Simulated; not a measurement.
# Data sheet: BiTeBr (DFT)

BiTeBr:
```xyz
3
Lattice="4.3476 0.0000 0.0000 -2.1738 3.7651 0.0000 0.0000 0.0000 7.2075" Properties=species:S:1:pos:R:3 pbc="T T T"
Bi     0.0000     0.0000     0.0368
Te     0.0000     2.5101     1.7777
Br     2.1738     1.2550     5.3929
```

Space group P3m1 (No. 156); conventional cell a = b = 4.348 Å, c = 7.207 Å, α = β = 90.00°, γ = 120.00°.

Method: PBE (plane waves, PAW). Structure relaxed to zero pressure with the same functional. Other levels are named where they apply.

Cell and energy:

```json
{
  "volume_per_atom": "39.33 Å³",
  "density": "5.86 g/cm³",
  "Formation energy from the elements (no fitted shifts)": "-49 kJ/mol of atoms"
}
```

Electronic structure:

```json
{
 "band_gap": "1.34 eV (indirect)",
 "valence_band_maximum": "on the H–A line, 84 % of the way from H",
 "conduction_band_minimum": "at A",
 "smallest_direct_gap_on_the_standard_path": "1.45 eV"
}
```

The first step of the workflow began from a Materials Project structure, measured or hypothetical; the Crystallography Open Database copy checked does not list it. With Te and Br taken as one species the cell has the higher symmetry P-3m1, so it may be an ordered model of a mixed-site phase. Whether it is the stable phase at ambient conditions was not checked. Symmetry was held in the PBE relaxation; whether a distortion lowers the energy is not shown. A crystal of weakly bound layers computed without a dispersion correction: the cell and the soft elastic constants depend strongly on that. The references are the lowest solids computed at this level, not always the standard phases. Spin–orbit coupling is left out wherever it is not named.

Potentials: the later of the program's two PAW sets.
